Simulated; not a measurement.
A run. Input:

Input:
```yaml
crystal:
  lattice:
    - [4.896771571, 0.0, 0.0]
    - [0.0, 5.5060637518, 0.0]
    - [-4.8671177918, 0.0, 11.862974304]
  atoms:
    - { symbol: Ta, position: [0.8572155075, 0.3806099076, 0.3580012116] }
    - { symbol: Ta, position: [0.8572155075, 0.6193900924, 0.8580012116] }
    - { symbol: Sb, position: [0.3498621751, 0.1189853617, 0.8547939242] }
    - { symbol: Sb, position: [0.3498621751, 0.8810146383, 0.3547939242] }
    - { symbol: Sb, position: [0.5634888216, 0.7242318301, 0.1068322018] }
    - { symbol: Sb, position: [0.5634888216, 0.2757681699, 0.6068322018] }
    - { symbol: Sb, position: [0.1528977105, 0.7710936999, 0.6059758474] }
    - { symbol: Sb, position: [0.1528977105, 0.2289063001, 0.1059758474] }
    - { symbol: O, position: [0.3479812622, 0.069718823, 0.009810738] }
    - { symbol: O, position: [0.3479812622, 0.930281177, 0.509810738] }
    - { symbol: O, position: [0.1720087939, 0.4294638805, 0.5082982621] }
    - { symbol: O, position: [0.1720087939, 0.5705361195, 0.0082982621] }
    - { symbol: O, position: [0.360835646, 0.098769497, 0.6963546104] }
    - { symbol: O, position: [0.360835646, 0.901230503, 0.1963546104] }
    - { symbol: O, position: [0.5333741357, 0.4023762285, 0.1978375532] }
    - { symbol: O, position: [0.5333741357, 0.5976237715, 0.6978375532] }
    - { symbol: O, position: [0.0940320964, 0.8317823698, 0.8011801905] }
    - { symbol: O, position: [0.0940320964, 0.1682176302, 0.3011801905] }
    - { symbol: O, position: [0.008058233, 0.6674635068, 0.298359449] }
    - { symbol: O, position: [0.008058233, 0.3325364932, 0.798359449] }
    - { symbol: O, position: [0.6861289697, 0.8919437839, 0.9026112433] }
    - { symbol: O, position: [0.6861289697, 0.1080562161, 0.4026112433] }
    - { symbol: O, position: [0.6199166485, 0.6096947249, 0.4058447685] }
    - { symbol: O, position: [0.6199166485, 0.3903052751, 0.9058447684] }
kpoints:
  mp_grid: { grid: [6, 5, 3] }
hamiltonian:
  xc: r2scan
  pseudopotentials: { kind: paw }
scf:
  occupations: { method: gaussian, width: 0.01 }
relax:
  f_tol: 0.01
  max_steps: 60
  cell: { stress_tol: 0.015 }
output: { eigenvalues: true }
```

Output (shortened):

```
Pseudopotential: Ta, paw, valence charge 13
Pseudopotential: Sb, paw, valence charge 15
Pseudopotential: O, paw, valence charge 6
Functional definition: r2SCAN
Crystal: 24 atoms, lattice volume = 319.849 Å³
Basis set: ecut = 500 eV, 8105 PW (Γ), exchange–correlation on 144×180×384 points (64 copies of the dense FFT grid, shifted against one another)
Bands: 130, of which v1, the nominal top of the filled ones, is band 106 counted from 1 (105 counted from 0)
Symmetry: 2 space group operations
Space group: Pc (ITA 7), of the structure as read, at distance tolerance 6.8e-5 Å
k-points: 30 of 90 (time reversal used)
SCF iter   1: F=—  HF=-67985.772471 eV  |F-HF|=—  |Δ(HF+E_count)|=         —  Δρ=1.02e-2  dr2=3.43e-1  dr2_τ=1.24e0  ethr=1.77e-3  ⟨swp⟩=5.4  Hψ=15452  notcnv=0  defer=147
preconditioner: auto → Resta (q_TF=auto, 2.548 Å⁻¹)
SCF iter   2: F=—  HF=-67986.185185 eV  |F-HF|=—  |Δ(HF+E_count)|=   4.13e-1  Δρ=5.87e-3  dr2=5.72e-2  dr2_τ=1.33e-2  ethr=1.62e-4  ⟨swp⟩=2.9  Hψ=6753  notcnv=0  defer=569
SCF iter   3: F=—  HF=-67986.184711 eV  |F-HF|=—  |Δ(HF+E_count)|=   4.74e-4  Δρ=2.46e-3  dr2=1.37e-2  dr2_τ=1.18e-3  ethr=2.70e-5  ⟨swp⟩=2.6  Hψ=5039  notcnv=0  defer=569
SCF iter   4: F=—  HF=-67986.184205 eV  |F-HF|=—  |Δ(HF+E_count)|=   5.06e-4  Δρ=7.58e-4  dr2=1.46e-3  dr2_τ=3.03e-4  ethr=6.47e-6  ⟨swp⟩=2.3  Hψ=5217  notcnv=0  defer=569
SCF iter   5: F=—  HF=-67986.183989 eV  |F-HF|=—  |Δ(HF+E_count)|=   2.15e-4  Δρ=1.91e-4  dr2=8.16e-5  dr2_τ=9.14e-6  ethr=6.89e-7  ⟨swp⟩=2.0  Hψ=5456  notcnv=0  defer=569
SCF iter   6: F=—  HF=-67986.184182 eV  |F-HF|=—  |Δ(HF+E_count)|=   1.92e-4  Δρ=8.13e-5  dr2=2.13e-5  dr2_τ=1.71e-6  ethr=3.85e-8  ⟨swp⟩=2.0  Hψ=5366  notcnv=0  defer=569
SCF iter   7: F=—  HF=-67986.184179 eV  |F-HF|=—  |Δ(HF+E_count)|=   2.49e-6  Δρ=2.13e-5  dr2=1.49e-6  dr2_τ=1.72e-7  ethr=1.00e-8  ⟨swp⟩=2.0  Hψ=5276  notcnv=0  defer=569
SCF iter   8: F=—  HF=-67986.184179 eV  |F-HF|=—  |Δ(HF+E_count)|=   3.66e-8  Δρ=1.04e-5  dr2=3.14e-7  dr2_τ=3.68e-8  ethr=7.04e-10  ⟨swp⟩=2.1  Hψ=5372  notcnv=0  defer=569
SCF iter   9: F=-67986.184179 eV  HF=-67986.184179 eV  |F-HF|=7.47e-9  |Δ(HF+E_count)|=   2.89e-8  Δρ=2.42e-6  dr2=1.69e-8  dr2_τ=1.89e-9  ethr=4.72e-11  ⟨swp⟩=12.4  Hψ=19567  notcnv=0
SCF 1 converged in 9 iterations: F = -67986.184179 eV  dr2 = 1.69e-8
relax step   1: F+E_penalty+E_count = -67986.18417914 eV  Δ(F+E_penalty+E_count) = +0.000e0 eV  max|allowed force component| = 9.129e-3 eV/Å  Δτ_max = 0.0000 Å  P = +0.002 GPa  Ω = 319.849 Å³  (9 SCF iters, dr2 threshold 1.00e-7 eV, accepted)
Crystal: 24 atoms, lattice volume = 319.886 Å³
iter 1 solved again at ethr=8.52e-9 eV; its pass at ethr=3.10e-3 eV (dr2=1.81e-5 eV) is discarded
SCF iter   1: F=—  HF=-67986.184158 eV  |F-HF|=—  |Δ(HF+E_count)|=         —  Δρ=1.07e-4  dr2=1.89e-5  dr2_τ=3.52e-4  ethr=8.52e-9  ⟨swp⟩=2.8  Hψ=14772  notcnv=0
preconditioner: auto → Resta (q_TF=auto, 2.548 Å⁻¹)
SCF iter   2: F=—  HF=-67986.184209 eV  |F-HF|=—  |Δ(HF+E_count)|=   5.12e-5  Δρ=5.39e-5  dr2=4.78e-6  dr2_τ=3.73e-7  ethr=8.52e-9  ⟨swp⟩=2.0  Hψ=6540  notcnv=0
SCF iter   3: F=—  HF=-67986.184210 eV  |F-HF|=—  |Δ(HF+E_count)|=   3.45e-7  Δρ=2.01e-5  dr2=8.20e-7  dr2_τ=9.86e-8  ethr=2.26e-9  ⟨swp⟩=2.4  Hψ=5368  notcnv=0
SCF iter   4: F=—  HF=-67986.184210 eV  |F-HF|=—  |Δ(HF+E_count)|=   2.39e-7  Δρ=6.95e-6  dr2=1.14e-7  dr2_τ=2.01e-8  ethr=3.87e-10  ⟨swp⟩=2.0  Hψ=5863  notcnv=0
SCF iter   5: F=—  HF=-67986.184210 eV  |F-HF|=—  |Δ(HF+E_count)|=   1.05e-9  Δρ=2.59e-6  dr2=1.36e-8  dr2_τ=1.42e-9  ethr=5.38e-11  ⟨swp⟩=2.0  Hψ=5710  notcnv=0
SCF iter   6: F=-67986.184210 eV  HF=-67986.184210 eV  |F-HF|=3.20e-10  |Δ(HF+E_count)|=   8.08e-9  Δρ=6.76e-7  dr2=1.31e-9  dr2_τ=1.39e-10  ethr=1.00e-12  ⟨swp⟩=8.1  Hψ=19152  notcnv=0
SCF 2 converged in 6 iterations: F = -67986.184210 eV  dr2 = 1.31e-9
relax step   2: F+E_penalty+E_count = -67986.18421002 eV  Δ(F+E_penalty+E_count) = -3.088e-5 eV  max|allowed force component| = 7.634e-3 eV/Å  Δτ_max = 0.0012 Å  P = -0.007 GPa  Ω = 319.886 Å³  energy of the carried Pulay correction = -1.688e-5 eV  (6 SCF …
Crystal: 24 atoms, lattice volume = 319.886 Å³
iter 1 solved again at ethr=3.61e-8 eV; its pass at ethr=3.10e-3 eV (dr2=7.66e-5 eV) is discarded
SCF iter   1: F=—  HF=-67986.184070 eV  |F-HF|=—  |Δ(HF+E_count)|=         —  Δρ=9.64e-6  dr2=8.20e-9  dr2_τ=1.47e-9  ethr=3.61e-8  ⟨swp⟩=4.9  Hψ=28870  notcnv=0
preconditioner: auto → Resta (q_TF=auto, 2.548 Å⁻¹)
SCF iter   2: F=—  HF=-67986.184229 eV  |F-HF|=—  |Δ(HF+E_count)|=   1.59e-4  Δρ=4.88e-6  dr2=2.66e-9  dr2_τ=3.22e-8  ethr=3.87e-12  ⟨swp⟩=3.6  Hψ=9636  notcnv=0
SCF iter   3: F=—  HF=-67986.184229 eV  |F-HF|=—  |Δ(HF+E_count)|=   2.13e-7  Δρ=1.99e-6  dr2=4.35e-10  dr2_τ=5.30e-9  ethr=1.26e-12  ⟨swp⟩=2.0  Hψ=5553  notcnv=0
SCF iter   4: F=—  HF=-67986.184230 eV  |F-HF|=—  |Δ(HF+E_count)|=   4.26e-8  Δρ=1.56e-7  dr2=6.90e-11  dr2_τ=2.69e-11  ethr=1.00e-12  ⟨swp⟩=2.0  Hψ=5295  notcnv=0
SCF iter   5: F=-67986.184230 eV  HF=-67986.184230 eV  |F-HF|=1.46e-11  |Δ(HF+E_count)|=  8.73e-11  Δρ=6.61e-8  dr2=1.28e-11  dr2_τ=2.63e-12  ethr=1.00e-12  ⟨swp⟩=6.0  Hψ=16957  notcnv=0
SCF 3 converged in 5 iterations: F = -67986.184230 eV  dr2 = 1.28e-11
relax step   3: F+E_penalty+E_count = -67986.18422952 eV  Δ(F+E_penalty+E_count) = -1.950e-5 eV  max|allowed force component| = 7.637e-3 eV/Å  Δτ_max = 0.0000 Å  P = -0.007 GPa  Ω = 319.886 Å³  stress off target by 1.21e-2 GPa  SCF on the basis re-selected at …
basis re-selected at this cell: Δ(F+E_penalty+E_count) = -1.950e-5 eV, ΔP =  0.000 GPa vs the last step
the relaxation is at rest under the 2 symmetry operations that the run kept from its start: a minimum is not shown …
SCF converged after 5 iterations
Stability not checked: this state was not tested for a lower state beside it, because too few of the mixer's solves of this state at the end of the SCF gave a …
Free energy (F): -67986.184230 eV
Harris-Foulkes:  -67986.184230 eV  (|F-HF|=1.46e-11)
Internal energy: -67986.184230 eV  (E = F + TS)
E sigma→0 (E₀):  -67986.184230 eV
Fermi energy:    10.115104 eV
--- Per-component energies (eV) ---
  E_band       = -1592.353818
  E_kinetic    = 4798.614596
  E_local      = -16797.161948  (includes V_loc(G=0)·N_el)
  E_nonlocal   = 2989.600743
  E_hartree    = 6950.732969
  E_xc         = -2344.099356
  E_vxc        = -2743.880543  (∫ρ·V_xc dr)
  E_paw        = -47042.029999  (= ΣΔE_a)
  E_vpaw       = -3911.080602  (= ΣTr[D̂ρ^β])
  E_aug_tail   = 0.016543  (compensation charges beyond the density's cutoff)
  E_vtau       = 170.071356  (kinetic-family band-sum trace: ∫τ·v_τ [+ j·A + Jᵃ·Aᵃ] dr)
  E_ewald      = -16542.870383
  E_core_change = 1.012607  (= ΣΔE_core)
  E_smearing   =  0.000000  (= −TS)
  E_closure    =  0.000000  (closes the sum)
  Σ components = -67986.184230   (vs F -67986.184230, Δ=0.00e0)
  [band-id]    e_kinetic+e_local+e_nonlocal+2·e_hartree+e_vxc+e_vpaw+e_augmentation_tail+e_vtau = -1592.353917   (vs E_band -1592.353818, Δ=-9.88e-5)
--- Forces (eV/Å), atoms counted from 1 ---
  atom   1  Ta     0.00763767     0.00518661    -0.00139604
  atom   2  Ta     0.00763767    -0.00518661    -0.00139604
  atom   3  Sb    -0.00118989    -0.00426583     0.00123186
  atom   4  Sb    -0.00118989     0.00426583     0.00123186
  atom   5  Sb    -0.00306832    -0.00501575    -0.00017200
  atom   6  Sb    -0.00306832     0.00501575    -0.00017200
  atom   7  Sb     0.00360861     0.00629584    -0.00355791
  atom   8  Sb     0.00360861    -0.00629584    -0.00355791
  atom   9  O     -0.00502712     0.00406056     0.00514053
  atom  10  O     -0.00502712    -0.00406056     0.00514053
  atom  11  O      0.00451960    -0.00546176     0.00285188
  atom  12  O      0.00451960     0.00546176     0.00285188
  atom  13  O      0.00106091    -0.00174334    -0.00556263
  atom  14  O      0.00106091     0.00174334    -0.00556263
  atom  15  O     -0.00100239     0.00275061    -0.00288071
  atom  16  O     -0.00100239    -0.00275061    -0.00288071
  atom  17  O      0.00023497     0.00101257     0.00170946
  atom  18  O      0.00023497    -0.00101257     0.00170946
  atom  19  O     -0.00060762    -0.00393639     0.00036221
  atom  20  O     -0.00060762     0.00393639     0.00036221
  atom  21  O     -0.00376341     0.00270369     0.00076979
  atom  22  O     -0.00376341    -0.00270369     0.00076979
  atom  23  O     -0.00239050    -0.00099019     0.00150317
  atom  24  O     -0.00239050     0.00099019     0.00150317
  max |Σ_I F_I| component: 2.50e-5 eV/Å
--- Stress (GPa, compression-positive) ---
       -0.008311       0.000000      -0.005660
        0.000000      -0.010373       0.000000
       -0.005646       0.000000      -0.003511
  P = ⅓ Tr σ = -0.0074 GPa (-0.074 kbar)
--- Band table (eV; the first three rows and the last of 30) ---
  k-point 0: bands = ["-60.9493", "-60.9493", "-26.8943", "-26.8942", "-26.8117", "-26.8117", "-26.7857", "-26.7857", "-21.0300", "-21.0270", "-20.9990", "-20.9990", "-20.7887", "-20.7883", "-20.7764", "-20.7763", "-20.6960", "-20.6960", "-20.5228", …
  k-point 1: bands = ["-60.9493", "-60.9493", "-26.8943", "-26.8942", "-26.8117", "-26.8117", "-26.7857", "-26.7857", "-21.0293", "-21.0278", "-20.9990", "-20.9990", "-20.7886", "-20.7884", "-20.7763", "-20.7763", "-20.6960", "-20.6960", "-20.5224", …
  k-point 2: bands = ["-60.9493", "-60.9493", "-26.8943", "-26.8942", "-26.8120", "-26.8120", "-26.7859", "-26.7859", "-21.0294", "-21.0265", "-20.9978", "-20.9977", "-20.7886", "-20.7882", "-20.7763", "-20.7763", "-20.6960", "-20.6959", "-20.5209", …
  k-point 29: bands = ["-60.9493", "-60.9493", "-26.8941", "-26.8941", "-26.8120", "-26.8120", "-26.7876", "-26.7876", "-21.0286", "-21.0272", "-20.9997", "-20.9997", "-20.7885", "-20.7884", "-20.7761", "-20.7761", "-20.6955", "-20.6955", "-20.5144", …
--- Relaxed structure (2 steps of the walk, 2 accepted, 1 SCFs on fresh bases) ---
  F+E_penalty+E_count = -67986.18422952 eV   max|allowed force component| = 7.637e-3 eV/Å   (the final SCF, on the basis selected at the relaxed cell)
  cell:  # Å, volume = 319.8856 Å³
    - [4.8961728692493045, 0.0, -0.00014400317568693434]
    - [0.0, 5.50639854165497, 0.0]
    - [-4.8668715793817885, 0.0, 11.865213526883059]
  atoms:
    - { symbol: Ta, position: [0.8572189042864675, 0.3805915279639175, 0.3579925577217198] }
    - { symbol: Ta, position: [0.8572189042864677, 0.6194084720360825, 0.8579925577217199] }
    - { symbol: Sb, position: [0.34987491126274667, 0.11899528844162324, 0.8547999584149701] }
    - { symbol: Sb, position: [0.34987491126274656, 0.8810047115583768, 0.35479995841497] }
    - { symbol: Sb, position: [0.5634247786684851, 0.7240832966748545, 0.10682652118856067] }
    - { symbol: Sb, position: [0.5634247786684852, 0.27591670332514556, 0.6068265211885607] }
    - { symbol: Sb, position: [0.15292120488505817, 0.771225209878816, 0.6059592996120639] }
    - { symbol: Sb, position: [0.1529212048850582, 0.2287747901211839, 0.10595929961206392] }
    - { symbol: O, position: [0.3479243226903702, 0.06968408340341456, 0.009792153600755665] }
    - { symbol: O, position: [0.3479243226903701, 0.9303159165965853, 0.5097921536007556] }
    - { symbol: O, position: [0.17207292686158926, 0.4295823577627293, 0.5082356067664754] }
    - { symbol: O, position: [0.17207292686158915, 0.5704176422372708, 0.00823560676647538] }
    - { symbol: O, position: [0.3608602590675336, 0.09885138249191601, 0.6963525903193216] }
    - { symbol: O, position: [0.3608602590675337, 0.9011486175080838, 0.1963525903193216] }
    - { symbol: O, position: [0.5332558480426676, 0.402354395664754, 0.1978597437205608] }
    - { symbol: O, position: [0.5332558480426675, 0.5976456043352459, 0.6978597437205608] }
    - { symbol: O, position: [0.09399579832887184, 0.8318673529131387, 0.8011949849860412] }
    - { symbol: O, position: [0.09399579832887178, 0.16813264708686113, 0.3011949849860413] }
    - { symbol: O, position: [0.008034593734998041, 0.6674520122081614, 0.29840234929574017] }
    - { symbol: O, position: [0.008034593734998041, 0.3325479877918386, 0.7984023492957402] }
    - { symbol: O, position: [0.6862116993093438, 0.8920264916755843, 0.9026043297375606] }
    - { symbol: O, position: [0.6862116993093437, 0.1079735083244156, 0.40260432973756033] }
    - { symbol: O, position: [0.6200047529618686, 0.6097081771132096, 0.40587990458623074] }
    - { symbol: O, position: [0.6200047529618684, 0.39029182288679043, 0.9058799045862306] }
```

Cost: very roughly 12 core-minutes on shared cores.

The workflow started from a Materials Project entry (that database holds measured and hypothetical structures alike); the Crystallography Open Database copy checked does not list it. With Ta and Sb taken as one species the cell has the higher symmetry Pna2_1, so it may be an ordered model of a mixed-site phase. Whether it is the stable phase at ambient conditions was not checked. The r²SCAN relaxation kept the symmetry of its start; whether a distortion lowers the energy is not shown. The run is not spin-polarised. Scalar-relativistic: spin–orbit coupling is off unless named, which matters more the heavier the elements.

Potentials: the later of the program's two PAW sets.

The program is a plane-wave DFT code.
